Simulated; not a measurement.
Ir:
```
Ir
1.0
    0.00000     1.90547     1.90547
    1.90547     0.00000     1.90547
    1.90547     1.90547     0.00000
Ir
1
Direct
  0.00000   0.00000   0.00000
```

Relaxed with LDA. Special points in fractions of this cell's reciprocal vectors: Γ (0.000, 0.000, 0.000); X (0.500, 0.000, 0.500); U (0.625, 0.250, 0.625); K (0.375, 0.375, 0.750); L (0.500, 0.500, 0.500); W (0.500, 0.250, 0.750).

### Question
List the band energies nearest the Fermi level at these points for plane-wave PAW LDA.

### Answer
In eV from the Fermi level; about four levels below and three above (degenerate sets whole), none deeper than 8.9 eV; … stands for higher levels left out; points with the same levels are listed once.

| k | below | above |
|---|---|---|
| Γ | -4.08 -4.08 -4.08 -1.26 -1.26 | … |
| X | -8.22 -7.64 | 0.90 1.51 1.51 |
| U | -7.23 -6.22 -3.02 -0.95 | 0.59 … |
| L | -8.40 -4.18 -4.18 -0.84 | … |
| W | -6.51 -5.08 -5.08 -1.92 | 1.52 … |

Space group Fm-3m (fcc (Cu type)). Symmetry was held in the LDA relaxation. The run is not spin-polarised. Spin–orbit coupling is left out wherever it is not named.

Potentials: the earlier of the program's two PAW sets. The files were generated under PBE; for other functionals the program regenerates the frozen cores, and for LDA and PBEsol the local potential too.
